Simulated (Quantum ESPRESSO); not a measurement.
# Ti4O6NF: convergence and cost over cutoff and k mesh

A calculation, not a measurement. The program is pw.x of Quantum ESPRESSO 7.5 (plane-wave density functional theory). The cell is made up: 12 atoms on a fluorite lattice, with randomly drawn elements, strain and displacements, not relaxed. PseudoDojo standard norm-conserving files (v0.5 for PBE, v0.4.1 for LDA and PBEsol) set the functional; there is no spin polarisation, spin-orbit coupling or dispersion term, and the masses in the input are unused placeholders.

Input of the run in row 4:

```
&control calculation='scf', pseudo_dir='./dojo.nc.sr.pbe.v0_5.standard.upf', outdir='./o', disk_io='low', tprnfor=.true., tstress=.true. /
&system ibrav=0, nat=12, ntyp=4, nbnd=54, ecutwfc=84.00895049, nosym=.true., tot_charge=0,
 occupations='smearing', smearing='fd', degauss=0.0018374661
/
&electrons conv_thr=7.350e-09, electron_maxstep=60, /
ATOMIC_SPECIES
F 1.0 F.upf
N 1.0 N.upf
O 1.0 O.upf
Ti 1.0 Ti.upf
CELL_PARAMETERS angstrom
4.8871 0.0318 0.0433
0.0318 4.8781 0.0025
0.0433 0.0025 4.9281
ATOMIC_POSITIONS angstrom
Ti 0.005 0.0124 -0.003
Ti 0.0611 2.3978 2.4322
Ti 2.5431 0.0966 2.4687
Ti 2.4815 2.432 -0.0518
O 1.2573 1.2618 1.2679
N 1.2721 1.2263 3.721
F 1.2093 3.7063 1.2254
O 1.225 3.6711 3.7162
O 3.6925 1.2502 1.2438
O 3.7697 1.2895 3.7523
O 3.7413 3.69 1.2789
O 3.6447 3.7079 3.719
K_POINTS automatic
5 5 5 1 1 1
```

The same cell was run at these settings. Meshes are shifted by half a step, and differences are from the last row, which is itself not exact.

```
cutoff (eV)     k mesh  k points solved  threshold (eV)  free energy less the last row's (eV)  pressure (GPa)  largest stress difference (GPa)  largest force difference (eV/Å)  iterations  wall time (s)  k-point pools                  processor
        800  2 x 2 x 2                4           1e-04                                 1.302          -22.64                            17.55                            0.112          15             14              4      AMD EPYC, Zen 5 class
       1143  2 x 2 x 2                4           1e-07                                -0.356           -6.00                             0.88                            0.149          25             26              4      AMD EPYC, Zen 5 class
        846  5 x 5 x 5               63           1e-07                                 0.842          -14.88                             9.76                            0.020          24            150              4      AMD EPYC, Zen 5 class
       1143  5 x 5 x 5               63           1e-07                                 0.001           -5.19                             0.05                            0.004          23            211              4      AMD EPYC, Zen 5 class
       1437  7 x 7 x 7              172           1e-07                                 0.000           -5.15                             0.00                            0.000          22           1647              4  Intel Xeon, 2023 or later
```

Each pool is one process. Wall times include start-up and a band step at six k points, which weighs most on the coarsest meshes. The runs were on shared virtual cores whose load varied, so times are rough.